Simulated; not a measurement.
A starting guess for ScNi$_{3}$N:

```yaml
crystal:
  lattice:
    - [3.82900, 0.00000, 0.00000]
    - [0.00000, 3.82900, 0.00000]
    - [0.00000, 0.00000, 3.82900]
  atoms:
    - { symbol: Sc, position: [0.00000, 0.00000, 0.00000] }
    - { symbol: Ni, position: [0.00000, 0.50000, 0.50000] }
    - { symbol: Ni, position: [0.50000, 0.00000, 0.50000] }
    - { symbol: Ni, position: [0.50000, 0.50000, 0.00000] }
    - { symbol: N, position: [0.50000, 0.50000, 0.50000] }
```

Spin-polarised; directions of the starting spins, atom by atom: 0 ↑ ↑ ↑ 0.

**Question.** What pressure does r²SCAN (plane waves, PAW) find here?

**Answer.** 1.6 GPa.

**Question.** Cell and atoms are relaxed under the start's symmetry. What changes?

**Answer.** The volume grows by 0.8 % and the energy changes by 0 meV/atom; space group Pm-3m. Structure at the end of this first relaxation, on a coarse k-mesh:
```yaml
crystal:
  lattice:
    - [3.83906, 0.00000, 0.00000]
    - [0.00000, 3.83906, 0.00000]
    - [0.00000, 0.00000, 3.83906]
  atoms:
    - { symbol: Sc, position: [0.00000, 0.00000, 0.00000] }
    - { symbol: Ni, position: [0.00000, 0.50000, 0.50000] }
    - { symbol: Ni, position: [0.50000, 0.00000, 0.50000] }
    - { symbol: Ni, position: [0.50000, 0.50000, 0.00000] }
    - { symbol: N, position: [0.50000, 0.50000, 0.50000] }
```

The start of the workflow was typed in or built on a structure type; neither database checked (COD, Materials Project) lists it. Its standing as an ambient phase is unchecked. The r²SCAN relaxation kept the symmetry of its start; whether a distortion lowers the energy is not shown. The workflow began spin-polarised and lost its moments.

Potentials: the earlier of the program's two PAW sets. The files were generated under PBE; for other functionals the program regenerates the frozen cores, and for LDA and PBEsol the local potential too.
